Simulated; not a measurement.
An element in the sc structure gives these cold pressures by all-electron LAPW under LDA (scalar-relativistic, no spin polarisation).

```tsv
V (Å³/atom)	P (GPa)
7.31	-0.02
6.58	29.8
5.85	81.3
5.12	171.3
4.39	333.6
3.65	645.9
2.92	1287
```

Problem. Which element is it?

Solution. O. Its zero-pressure volume in this structure is near 7.3 Å³/atom; the volume and the steepness of P(V) together point to it, though neighbours can come close. Other candidates weren't computed, and some may come near.

Timing: 7 timed runs behind this took 4.3 to 5.9 s of wall time each (median 5.1 s), on one thread of Arm Neoverse V2. The hosts were shared, and the program was a development build.
